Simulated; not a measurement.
Mo2CTe2:
```
CELL_PARAMETERS angstrom
      3.27106     0.00000     0.00000
     -1.63553     2.83282     0.00000
      0.00000     0.00000    39.00000
ATOMIC_POSITIONS crystal
  Te 0.00000 0.00000 0.41813
  Mo 0.66667 0.33333 0.47076
  C  0.00000 0.00000 0.50000
  Mo 0.33333 0.66667 0.52924
  Te 0.00000 0.00000 0.58187
```
Free-standing layer in the xy plane with vacuum along z and no interaction between images.

Relaxed with PBE. Special points in fractions of this cell's reciprocal vectors: Γ (0.000, 0.000, 0.000); M (0.500, 0.000, 0.000); K (0.333, 0.333, 0.000).

Question: List the band energies nearest the Fermi level at these points for the unnamed program at the PBE with spin–orbit coupling level (PAW).

Answer: In eV from the Fermi level; about four levels below and three above (degenerate sets whole), none deeper than 8.9 eV; points with the same levels are listed once.

```csv
k,below,above
Γ,-0.44 -0.44 -0.27 -0.27,2.22 2.22 2.61 2.61
M,-1.52 -1.52 -0.87 -0.87,0.57 0.57 0.96 0.96
K,-1.50 -1.50 -1.36 -1.36,0.60 0.60 0.64 0.64
```

Space group P-3m1 (M2XT2 MXene (hcp sites)-type). The layer was typed in or built on a layer type; whether it exists free-standing was not checked. Symmetry was held in the PBE relaxation; whether a distortion lowers the energy is not shown. The run is not spin-polarised.

Potentials: the later of the program's two PAW sets.
